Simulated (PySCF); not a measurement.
**Data sheet of C4H5FO (SMILES C[C@@H]1OC=C1F)**

**Molecular properties.** Dipole moment: 0.58 D (HF/def2-TZVP, PySCF) [1]. Dipole moment: 0.71 D (PBE/def2-TZVP, PySCF) [1]. Highest occupied level: -9.40 eV (HF/def2-TZVP, PySCF) [1]. Highest occupied level: -5.09 eV (PBE/def2-TZVP, PySCF) [1]. Mean static polarisability: 46.4 bohr³ (HF/def2-TZVP, PySCF) [1]. Mean static polarisability: 50.4 bohr³ (PBE/def2-TZVP, PySCF) [1]. Orbital gap: 13.11 eV (HF/def2-TZVP, PySCF) [1]. Orbital gap: 4.61 eV (PBE/def2-TZVP, PySCF) [1].

[1] gas phase, geometry r2SCAN-D4/def2-SVP.

Levels differ between rows, so values are not all on one footing.
